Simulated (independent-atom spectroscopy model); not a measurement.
Data sheet for In₃Te₄ from an independent-atom model

Density 6.283 g/cm³ (from a DFT-relaxed cell); formula mass 855 g/mol; mass fractions In 40.3 %, Te 59.7 %.

**Ion backscattering.** Calculated for a thin film: kinematic factor at the mean atomic weight, Rutherford cross section in the laboratory frame with L'Ecuyer screening, area = atoms × cross section. Energy loss, isotope splitting and nuclear resonances are left out, resolution is ideal, and atoms about as light as the ion give no peak.

Conditions: 2.3 MeV ⁴He ions, scattering angle 165°.

```csv
energy (keV),assignment,relative intensity,kinematic factor,cross section (b/sr)
2005,In,66.6,0.8719,2.41
2033,Te,100.0,0.8839,2.71
```

**Neutron scattering length density.** Computed from tabulated neutron scattering lengths and cross sections; absorption goes as the wavelength, and magnetic scattering is left out. The compound holds a resonant absorber, so the scattering length and the 1/v rule are uncertain.

Wavelength 4.75 Å.

```
Scattering length density                                : 1.55 × 10⁻⁶ Å⁻²
Absorption coefficient                                   : 7.02 cm⁻¹
Incoherent coefficient                                   : 0.00876 cm⁻¹
N × coherent cross section (no crystal structure)        : 0.103 cm⁻¹
1/e length, absorption and incoherent                    : 1.42 mm
X-ray scattering length density at Cu Kα (rₑNΣf₁, Henke) : 44.3 × 10⁻⁶ Å⁻²
```
